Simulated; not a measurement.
Simulated powder pattern, neutron, λ = 1.5401 Å (kinematic, ideal powder, no thermal factors, coherent scattering alone; the 30 strongest lines at most, above 1 %, up to 2θ = 90°):

```csv
2θ (°),d (Å),I/Imax (%)
25.85,3.442,5.9
36.89,2.434,100
45.59,1.987,2.8
53.15,1.721,27
60.03,1.539,5.3
66.45,1.405,76
78.50,1.217,31
84.30,1.147,4.3
```

The pattern belongs to a structure relaxed with PBE (plane waves, PAW).

Question: Which compound is it?
(A) ZnAu, CsCl type
(B) TePb, rock salt
(C) TePt, CsCl type
(D) InPd, CsCl type

Answer: C, TePt, CsCl type

Question: Give the lattice parameters.

Answer: a = 3.442 Å.

Space group Pm-3m (CsCl type). The start of the workflow was typed in or built on a structure type; neither database checked (COD, Materials Project) lists it. COD files the formula under space group No. 166, 194. Its standing as an ambient phase is unchecked. The cell was relaxed with PBE under the symmetry of its start; whether a distortion lowers the energy is not shown. No spin polarisation was allowed. Its formation energy is positive at this level, so the cell may be metastable or incomplete. Spin–orbit coupling is left out wherever it is not named.

Potentials: the later of the program's two PAW sets.
